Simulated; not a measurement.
A starting guess for CaF2:

```yaml
crystal:
  lattice:
    - [3.86292, 0.00000, 0.00000]
    - [-1.93146, 3.34539, 0.00000]
    - [0.00000, 0.00000, 6.30816]
  atoms:
    - { symbol: Ca, position: [0.33333, 0.66667, 0.25000] }
    - { symbol: Ca, position: [0.66667, 0.33333, 0.75000] }
    - { symbol: F, position: [0.33333, 0.66667, 0.62500] }
    - { symbol: F, position: [0.66667, 0.33333, 0.12500] }
    - { symbol: F, position: [0.66667, 0.33333, 0.37500] }
    - { symbol: F, position: [0.33333, 0.66667, 0.87500] }
```

### Question
What pressure and largest force component does the unnamed program at the r²SCAN level (PAW) find here?

### Answer
33.5 GPa and 17.67 eV/Å.

### Question
Cell and atoms are relaxed under the start's symmetry. What changes?

### Answer
The volume grows by 1.7 % and the energy changes by -1358 meV/atom; space group P6_3/mmc. Structure at the end of this first relaxation, on a coarse k-mesh:
```yaml
crystal:
  lattice:
    - [3.63955, 0.00000, 0.00000]
    - [-1.81978, 3.15195, 0.00000]
    - [0.00000, 0.00000, 7.22860]
  atoms:
    - { symbol: Ca, position: [0.33333, 0.66667, 0.25000] }
    - { symbol: Ca, position: [0.66667, 0.33333, 0.75000] }
    - { symbol: F, position: [0.33333, 0.66667, 0.59212] }
    - { symbol: F, position: [0.66667, 0.33333, 0.09212] }
    - { symbol: F, position: [0.66667, 0.33333, 0.40788] }
    - { symbol: F, position: [0.33333, 0.66667, 0.90788] }
```

The start of the workflow was typed in or built on a structure type; neither database checked (COD, Materials Project) lists it. It is not the phase usual at ambient conditions (space group No. 225). The cell was relaxed with r²SCAN under the symmetry of its start; its stability against distortions is not shown here.

Potentials: the earlier of the program's two PAW sets. The files were generated under PBE; for other functionals the program regenerates the frozen cores, and for LDA and PBEsol the local potential too.
